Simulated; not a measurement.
BaCd2Sb2 in space group P-3m1 (No. 164; Ba on 1a, Cd on 2d, Sb on 2d) at seven volumes, PBE in a plane-wave PAW code, shape and atoms relaxed at each. One row is withheld.

```csv
V (Å³/atom),P (GPa)
30.333,4.16
31.333,2.53
32.333,1.16
33.333,0.00
34.333,?
35.333,-1.82
36.333,-2.53
```

Q: Fit the shown pressures and predict the withheld one.

A: P = (3/2)B₀(x^(7/2) − x^(5/2))[1 + (3/4)(B′ − 4)(x − 1)] with x = (V₀/V)^(2/3). Least squares on the six rows gives V₀ = 33.331 Å³/atom, B₀ = 35.6 GPa, B′ = 4.52. At V = 34.333, x = 0.9804 and P = -0.99 GPa. The run itself gave -0.98 GPa.

The first step of the workflow began from a Materials Project structure, measured or hypothetical; the Crystallography Open Database copy checked does not list it. Its standing as an ambient phase is unchecked. The cell was relaxed with PBE under the symmetry of its start; of distortions, only those at the zone centre were tested. Scalar-relativistic: spin–orbit coupling is off unless named, which matters more the heavier the elements.

Potentials: the later of the program's two PAW sets.
